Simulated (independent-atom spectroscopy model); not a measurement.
k-ratios are calculated against notional pure-element standards by Monte Carlo with 8000 tracks; absorption is included, secondary fluorescence is not, and H to Be give no line.

**Question.** At 15 keV and take-off angle 40° a compound of density 6.5 g/cm³ gives the k-ratios La Lα 0.240, Te Lα 0.723. It holds only these elements. What is its simplest formula?

**Answer.** The composition follows by iterating the matrix correction: LaTe₃, with mass fractions La 26.6 %, Te 73.4 %. The matrix corrections, mass fraction over k-ratio, are La 1.11, Te 1.01; the escaping fractions of the generated X-rays are La 0.84, Te 0.90.

Run: 0.41 s of CPU time on 1 thread of Intel(R) Xeon(R) Processor @ 2.60GHz (shared host), peak memory 0.87 GiB. The time includes the standards where they had not yet been cached.
